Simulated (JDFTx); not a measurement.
- surface = NbRu(100), Nb outermost, slab composition Nb3Ru2
- bulk = NbRu, P4/mmm, lattice of mp-432 (not re-optimised)
- slab = 5 atoms in 5 planes, 1x1, 5.8 Å between the outermost planes
- in-plane cell = 3.053 × 3.425 Å, 10.46 Å²
- cell height = 22.1 Å
- sampling = 8×6×1 k mesh, Fermi smearing 0.01 Ha, no spin polarisation

Whether this polymorph is the ambient one wasn't checked. Neither spin polarisation nor a larger cell was tried.

Profiles through the double layer of this slab, charged, in linear PCM (GLSSA13), water, 1 M KF; PBE, GBRV ultrasoft potentials, plane waves to 20/100 Ha, a modified build of JDFTx. z is the height above the outermost atoms, φ the plane-averaged electrostatic potential energy of an electron (zero in the bulk liquid), ρ_b the bound charge of solvent and ions, s the cavity shape function (0 in the solid, 1 in the liquid).

| z (Å) | n (e/Å³) | s | φ (eV) | ρ_b (10⁻³ e/Å³) |
|---|---|---|---|---|
| 1.00 | 0.1228 | 0.00 | -1.663 | 0.00 |
| 1.46 | 0.0427 | 0.00 | -1.109 | -0.08 |
| 1.92 | 0.0183 | 0.00 | -0.221 | -0.63 |
| 2.38 | 0.0078 | 0.03 | 0.021 | 2.07 |
| 2.84 | 0.0033 | 0.31 | 0.024 | 3.29 |
| 3.30 | 0.0014 | 0.83 | 0.021 | 1.54 |
| 3.76 | 0.0006 | 0.99 | 0.018 | 0.64 |
| 4.22 | 0.0002 | 1.00 | 0.016 | 0.27 |
| 4.68 | 0.0001 | 1.00 | 0.014 | 0.12 |
| 5.14 | 0.0000 | 1.00 | 0.012 | 0.05 |
| 5.60 | 0.0000 | 1.00 | 0.010 | 0.02 |
| 6.06 | 0.0000 | 1.00 | 0.009 | 0.01 |
| 6.52 | 0.0000 | 1.00 | 0.007 | 0.01 |
| 6.98 | 0.0000 | 1.00 | 0.006 | 0.00 |
| 7.45 | 0.0000 | 1.00 | 0.005 | 0.00 |
| 7.91 | 0.0000 | 1.00 | 0.005 | 0.00 |

Task: Is the electrode positively or negatively charged, and roughly by how much?

Result: Negatively: σ = -5.4 μC/cm² per face. The liquid's bound charge is of the opposite sign overall, and far from the surface φ decays with the screening length (3.0 Å).
